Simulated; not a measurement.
PtRhN2 (R-3m), relaxed and computed with several functionals (plane waves, PAW).

```json
[
 {"functional": "PBEsol", "a (Å)": "2.891", "c (Å)": "18.558", "V (Å³/atom)": "11.19", "ΔH_f (eV/atom)": "0.45"},
 {"functional": "r²SCAN", "a (Å)": "2.922", "c (Å)": "18.540", "V (Å³/atom)": "11.42", "ΔH_f (eV/atom)": "0.50"},
 {"functional": "PBE", "a (Å)": "2.942", "c (Å)": "18.642", "V (Å³/atom)": "11.64", "ΔH_f (eV/atom)": "0.57"}
]
```

Typed or built starts, not in the databases checked: PtRhN2, R-3m (Rh on 3b, Pt on 3a, N on 6c). Began spin-polarised and lost the moments: PtRhN2, R-3m (Rh on 3b, Pt on 3a, N on 6c) with PBEsol; PtRhN2, R-3m (Rh on 3b, Pt on 3a, N on 6c) with r²SCAN; PtRhN2, R-3m (Rh on 3b, Pt on 3a, N on 6c) with PBE. All cells were relaxed under the symmetry of their starts (and spin orders); stability against distortions was not tested throughout. Spin–orbit coupling is left out wherever it is not named.

Potentials: the later of the program's two PAW sets.

The program is a plane-wave DFT code.

Formation energies count from the lowest solids of the elements computed at the same level, not from gases.
